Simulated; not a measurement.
**Computed energy against volume: WO3 (space group P4/nmm)**

WO₃ (space group P4/nmm)

```xyz
8
Lattice="5.3005 0.0000 0.0000 0.0000 5.3005 0.0000 0.0000 0.0000 3.9695" Properties=species:S:1:pos:R:3 pbc="T T T"
W      2.6502     0.0000     3.6917
W      0.0000     2.6502     0.2778
O      2.6502     0.0000     1.9525
O      0.0000     2.6502     2.0171
O      1.3251     1.3251     0.0000
O      1.3251     3.9754     0.0000
O      3.9754     3.9754     0.0000
O      3.9754     1.3251     0.0000
```

Equation-of-state scan: isotropic scaling of the cell above, V₀ being its volume. The atoms relax within the cell's symmetry.

Computed with r2SCAN (plane waves to 500 eV, PAW, scalar-relativistic). k mesh 6×6×8 (Γ-centred), Fermi-Dirac smearing 0.05 eV. E stands for the smeared free energy. Compression counts positive. Some relaxations began with atoms very close together and may have settled on another branch. With the shape held, the modulus is that of even scaling; a crystal free to change shape is softer. Spin-orbit coupling is left out, though W is heavy. WO3 is run without spin polarisation. WO3 was relaxed with its symmetry unable to fall. ΔE is measured from the relaxed starting cell.

| V (Å³/cell) | ΔE (meV/atom) | P (GPa) |
|---|---|---|
| 104.83 | 31.9 | 13.0 |
| 106.17 | 19.9 | 10.0 |
| 107.51 | 11.0 | 7.2 |
| 108.85 | 4.7 | 4.7 |
| 110.19 | 1.2 | 2.3 |
| 111.52 | 0.0 | 0.0 |
| 112.86 | 1.1 | -2.1 |
| 114.20 | 4.3 | -4.1 |
| 115.54 | 9.5 | -5.9 |
| 116.88 | 16.6 | -7.6 |
| 118.22 | 25.3 | -9.1 |

Derived quantities:

The pressure at the smallest volume comes out as 13.0 GPa, the energy cost of the largest compression is 31.9 meV/atom and the energy cost of the largest expansion comes out as 25.3 meV/atom. The bulk modulus at fixed cell shape B₀ (third-order Birch-Murnaghan fit) is 181 GPa, the pressure derivative B₀′ (fit) is 4.8 and the equilibrium volume of the fit is 13.94 Å³/atom. The pressure for 5 % compression (fit) comes out as 10.5 GPa.

(A scan under strain: stresses follow from slopes of the energy per volume, elastic moduli from its curvatures.)
